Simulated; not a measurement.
Crystals of one structure type (hcp (Mg type)), relaxed and computed with an electronic-structure code at the LDA level (PAW).

```
crystal  a (Å)  V (Å³/atom)
-------  -----  -----------
Li         ___          ___
Be       2.226         7.54
Mg       3.147        21.60
Y        3.543        29.93
Zr       3.143        21.79
Ru       2.675        13.09
Hf       3.121        20.83
Tl       3.389        27.25
```

Question: What belongs in the gaps?

Answer: 
- Li, a (Å): 2.991
- Li, V (Å³/atom): 18.96

Not the usual ambient phase: Li, hcp (Mg type). All cells were relaxed under the symmetry of their starts (and spin orders); stability against distortions was not tested throughout. Named crystals with no word on spin ran without spin polarisation. Scalar-relativistic: spin–orbit coupling is off unless named, which matters more the heavier the elements.

Potentials: the earlier of the program's two PAW sets. The files were generated under PBE; for other functionals the program regenerates the frozen cores, and for LDA and PBEsol the local potential too.
